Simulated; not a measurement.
MoRu:
Space group Fm-3m (No. 225); a = b = c = 5.072 Å, α = β = γ = 90.00°

```tsv
atom	site	symmetry	x	y	z
Ru	4a	m-3m	0.0000	0.0000	0.0000
Mo	4b	m-3m	0.5000	0.5000	0.5000
```
(The calculation used a cell of 2 atoms; values per cell refer to that cell.)

This is the r²SCAN-relaxed structure.

Task: All from the unnamed program at the r²SCAN level (PAW), unless another level is named. Predict the bulk modulus (Birch–Murnaghan fit).

Result: 230 GPa.

Task: Predict the elastic constants (relaxed ions, GPa).

Result: C11 = 285, C12 = 201, C44 = -22.7.

The start of the workflow was typed in or built on a structure type; neither database checked (COD, Materials Project) lists it. Its standing as an ambient phase is unchecked. The r²SCAN relaxation kept the symmetry of its start. At this level the phase is mechanically unstable. No spin polarisation was allowed. Its formation energy is positive at this level, and with C44 below zero this hypothetical rocksalt-type cell is not even metastable. As this level gives no gap, shear constants depend on the k-mesh and smearing (Fermi–Dirac, 0.1 eV here).

Potentials: the earlier of the program's two PAW sets. The files were generated under PBE; for other functionals the program regenerates the frozen cores, and for LDA and PBEsol the local potential too.
